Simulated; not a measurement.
# Stress against strain in SrTiO$_{3}$

```xyz
5
Lattice="3.9050 0.0000 0.0000 0.0000 3.9050 0.0000 0.0000 0.0000 3.9050" Properties=species:S:1:pos:R:3 pbc="T T T"
Sr    0.0000    0.0000    0.0000
Ti    1.9525    1.9525    1.9525
O     0.0000    1.9525    1.9525
O     1.9525    0.0000    1.9525
O     1.9525    1.9525    0.0000
```

Atoms are numbered in the order listed.

The cell is COD entry 7212245, as deposited and not checked against the literature; nothing was relaxed.

Level of theory: DFT, PBEsol, all-electron LAPW, scalar-relativistic.

The runs use a Γ-centred 7×7×7 k mesh, Fermi–Dirac smearing of 0.05 eV, basis error target 1 meV/atom, no spin polarisation.

The strain is applied along the Cartesian axes of the cell as listed (the other components stay zero). Fractional coordinates are held (clamped ions).

σ is the change of stress from the unstrained cell, whose pressure is -1.96 GPa (positive in compression); in σ tension is positive, so slopes are stress–strain coefficients at that pressure.

Only quantities that a quadratic follows smoothly over the whole series are listed; rougher ones are left out.

| εzz | σzz (GPa) | σxx (GPa) |
| --- | --- | --- |
| -0.0300 | -11.76 | -3.20 |
| -0.0200 | -7.43 | -2.08 |
| -0.0100 | -3.52 | -1.02 |
| 0.0000 | 0.00 | 0.00 |
| 0.0100 | 3.16 | 0.97 |
| 0.0300 | 8.51 | 2.76 |

Q: Fit the series and read off the stiffness at zero strain.

A: Least-squares fits y = p0 + p1 x + p2 x² to the rows give σzz (GPa): p1 = 337, p2 = -1800; σxx (GPa): p1 = 99.3, p2 = -240. So C11 = 337 GPa and C12 = 99 GPa, which gives B = (C11 + 2 C12)/3 = 178 GPa.

Q: One run, at εzz = 0.0200, is withheld. Predict its row.

A: The fits give 6.03, 1.89; the run gave 5.98, 1.89.

Timing: 7 timed runs behind this (inputs of 5 atoms) took 17 to 36 s of wall time each (median 34 s), on 2 threads of Arm Neoverse V2 or Intel Xeon 6975P-C (Granite Rapids). Launch command: `dft run input.yaml --threads 2 --pin off --max-ram 8192MiB --backend cpu --events-out ev --progress --plain --runs-dir out`. The hosts were shared, so the times are rough. The program was a development build.
